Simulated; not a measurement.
InAs:
```xyz
2
Lattice="3.5059 0.0000 0.0000 0.0000 3.5059 0.0000 0.0000 0.0000 3.5059" Properties=species:S:1:pos:R:3 pbc="T T T"
In     0.0000     0.0000     0.0000
As     1.7529     1.7529     1.7529
```

This is the PBEsol-relaxed structure.

Q: All from PBEsol in a plane-wave PAW code, unless another level is named. Estimate the bulk modulus (Birch–Murnaghan fit).

A: 66.0 GPa.

Q: Give the highest zone-centre frequency.

A: 11.1 meV.

Q: Give the elastic constants (relaxed ions, GPa).

A: C11 = 67.6, C12 = 66.7, C44 = 16.1.

Space group Pm-3m (CsCl type). The cell is a constructed one: a structure type filled with these elements; neither database checked (COD, Materials Project) lists it. It is not the phase usual at ambient conditions (space group No. 216). The PBEsol relaxation kept the symmetry of its start; of distortions, only those at the zone centre were tested. As this level gives no gap, shear constants depend on the k-mesh and smearing (Fermi–Dirac, 0.1 eV here).

Potentials: the earlier of the program's two PAW sets. The files were generated under PBE; for other functionals the program regenerates the frozen cores, and for LDA and PBEsol the local potential too.
